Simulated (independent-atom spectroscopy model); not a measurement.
# Mg₇Al: ion backscattering

Material: Mg₇Al, density 1.903 g/cm³ (from a DFT-relaxed cell). Calculated for a thin film: kinematic factor at the mean atomic weight, Rutherford cross section in the laboratory frame with L'Ecuyer screening, area = atoms × cross section. Energy loss, isotope splitting and nuclear resonances are left out, resolution is ideal, and atoms about as light as the ion give no peak.

Input settings:

```yaml
task: "rbs"
elements: ["Mg", "Al"]
counts: [7, 1]
density: 1.903   # g/cm^3
ion: "He"
ion_energy: 2.0   # MeV
scattering_angle: 150   # deg
```

Conditions: 2 MeV ⁴He ions, scattering angle 150°.

| energy (keV) | assignment | relative intensity | kinematic factor | cross section (b/sr) |
| --- | --- | --- | --- | --- |
| 1075 | Mg | 100.0 | 0.5376 | 0.204 |
| 1145 | Al | 16.9 | 0.5724 | 0.242 |

Question: How do the shares of the listed intensity compare with the atomic fractions?

Answer: Mg: 85.5 % of the intensity, 87.5 % of the atoms; Al: 14.5 % of the intensity, 12.5 % of the atoms. The Rutherford cross section grows roughly as Z².
